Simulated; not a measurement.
Input and command of a plane-wave DFT calculation:

```yaml
crystal:
  lattice:
    - [3.2700921259, 0.0064440382, 3.2877104705]
    - [3.181881048, 0.0537782422, -3.3175512696]
    - [-3.1787024658, 5.0596868698, -0.0229356905]
  atoms:
    - { symbol: Li, position: [0.6214343892, 0.3757201844, 0.2398142641] }
    - { symbol: Li, position: [0.374930095, 0.6464162007, 0.7637837171] }
    - { symbol: Al, position: [0.1190586421, 0.8632569342, 0.2533821995] }
    - { symbol: Al, position: [0.8803007093, 0.1301144427, 0.7478232849] }
    - { symbol: H, position: [0.0431036071, 0.2089083476, 0.4147749017] }
    - { symbol: H, position: [0.9643167114, 0.8083441594, 0.585543421] }
    - { symbol: H, position: [0.6218687728, 0.2877140882, 0.5704171073] }
    - { symbol: H, position: [0.3595961193, 0.7026282024, 0.4185700648] }
    - { symbol: H, position: [0.718090411, 0.0163008665, 0.9250874848] }
    - { symbol: H, position: [0.2920154179, 0.9674661156, 0.0813226119] }
    - { symbol: H, position: [0.7795049077, 0.6071907128, 0.0825667603] }
    - { symbol: H, position: [0.2257802172, 0.3859397455, 0.9169141824] }
basis:
  ecutwfc: 420
kpoints:
  mp_grid: { grid: [4, 4, 4] }
hamiltonian:
  xc: pbe
scf:
  occupations: { method: gaussian, width: 0.1 }
output:
  forces: true
  stress: true
  eigenvalues: true
relax:
  adjacent_minimum: "off"
  f_tol: 0.015
  max_steps: 120
  cell: { stress_tol: 0.15 }
```

```bash
dft run input.yaml --threads 1 --pin off --max-ram 2560MiB --backend cpu --events-out ev --progress --plain --runs-dir out
```

Processor: Arm Neoverse V2, 1 thread, on a host shared with other jobs.

**Question.** How long does it run, and how much memory does it take?

**Answer.** About 47 s on 1 thread of Arm Neoverse V2, on a shared host, peak memory 0.36 GiB. It solves 22 bands at 36 k points (the mesh reduced by symmetry) with about 2073 plane waves (on the last cell), in 30 SCF iterations over 6 ionic steps.
